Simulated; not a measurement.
Formation energy of ThAs, relaxed from a CuPt-type start to space group Fm-3m (read at 0.02 Å)

Computed with an electronic-structure code (plane waves, PAW, 420 eV cutoff): PBEsol, scalar-relativistic, no spin polarisation, Γ-centred 10×10×10 mesh, 0.05 eV Gaussian smearing; PAW files: the program's generated set soft_2.

This is a trial structure: such lanthanide and actinide compounds mostly take the rock-salt structure.

Symmetry: R-3m, No. 166, trigonal system. The conventional cell has a = 4.200 Å, b = 4.200 Å, c = 10.312 Å, α = 90.00°, β = 90.00°, γ = 120.00°. Around Th (site symmetry -3m) lie 6 As at 2.97 Å. Around As (site symmetry -3m) lie 6 Th at 2.97 Å. (Neighbours are counted to 15 % beyond the shortest distance.)

The elements were computed in their standard states with the same datasets, cutoff and functional (metals past bismuth relaxed, though not below 94.5 % of their measured volumes, the rest of the way estimated from pressure and bulk modulus). Total energies depend on the potentials used, so only differences within one code and one set of settings carry meaning.

Energy of the relaxed cell (2 atoms, smearing extrapolated to zero): -17871.924 eV. Elements, in eV/atom: Th -13056.138, As -4813.023.

**Question.** What is the formation energy?

**Answer.** [-17871.924 − (1 × -13056.138 + 1 × -4813.023)] / 2 = -1.38 eV/atom, or -133 kJ per mole of atoms.

The value is for 0 K, without zero-point energy. A negative value shows stability against the elements alone, not against other compounds or structures.

The calculation's cell holds 27 valence electrons, an odd number. Without magnetic order each band takes two, so one stays part-filled and the crystal must be a metal. (Only strong correlation, outside this picture, could make a Mott insulator of it.) A formal count (Th⁴⁺, As³⁻) leaves 1 electron a formula unit beyond the anions' closed shells. It goes into the bands above the anion p states, which fits the metal found.

These numbers lack spin–orbit coupling. Spin polarisation wasn't tried.

Wall time of the runs with 2 atoms in the input, where recorded: PBEsol fixed-volume relaxation (4 runs), 4 to 4.7 s each; PBEsol single point, 8.3 s. They ran on 4 threads (processor not recorded). Launch command: `dft run input.yaml --threads 4 --pin off --max-ram 4096MiB --backend cpu --events-out ev --progress --plain --runs-dir out`. This isn't a like-for-like benchmark. The program was a development build.
